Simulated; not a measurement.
ZnS:
```
ZnS
1.0
    3.56492     0.00000     0.00000
   -1.78246     3.08731     0.00000
    0.00000     0.00000     5.81647
Zn S
2 2
Direct
  0.00000   0.00000   0.00000
  0.00000   0.00000   0.50000
  0.33333   0.66667   0.25000
  0.66667   0.33333   0.75000
```

Relaxed with PBEsol.

### Question
Give the optical modes at the zone centre with their infrared activity from DFPT, plane-wave PAW PBEsol.

### Answer
Transverse frequencies, without the LO–TO term; a row sums one degenerate level.

| ω (cm⁻¹) | degeneracy | IR ((D/Å)²/amu) | activity | symmetry |
|---|---|---|---|---|
| 60 | 2 | 0.00 | IR-inactive | E2u |
| 76 | 1 | 20.92 | IR | A2u |
| 153 | 2 | 36.23 | IR | E1u |
| 191 | 2 | 0.00 | IR-inactive | E2g |
| 215 | 1 | 0.00 | IR-inactive | B2u |
| 292 | 1 | 0.00 | IR-inactive | B1g |

### Question
How high does the top mode go among those that the LO–TO term moves?

### Answer
284 cm⁻¹ for q along x, 284 cm⁻¹ for q along y, 257 cm⁻¹ for q along z.

Space group P6_3/mmc (NiAs type). The start of the workflow was typed in or built on a structure type; neither database checked (COD, Materials Project) lists it. It is not the phase usual at ambient conditions (space group No. 186, 216). The cell was relaxed with PBEsol under the symmetry of its start; phonons on a q-mesh show weakly imaginary modes.

Potentials: the earlier of the program's two PAW sets. The files were generated under PBE; for other functionals the program regenerates the frozen cores, and for LDA and PBEsol the local potential too.
